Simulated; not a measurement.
Na2S (anti-fluorite, space group No. 225), PBE in a plane-wave PAW code: ε∞ = 3.49, cell volume 70.83 Å³. Infrared-active transverse modes:

| ω_TO (cm⁻¹) | oscillator strength S_xx (e²/amu) |
|---|---|
| 197.0 | 0.1991 |

Compute the static dielectric constant.

Each mode adds (4.921e7/V) S/ω²: 3.56. So ε0 = 7.05.

What LO frequency does the Lyddane–Sachs–Teller relation give?

ω_LO = ω_TO √(ε0/ε∞) = 280 cm⁻¹.

Space group Fm-3m (anti-fluorite). The PBE relaxation kept the symmetry of its start; phonons on a q-mesh show no instability.

Potentials: the later of the program's two PAW sets.
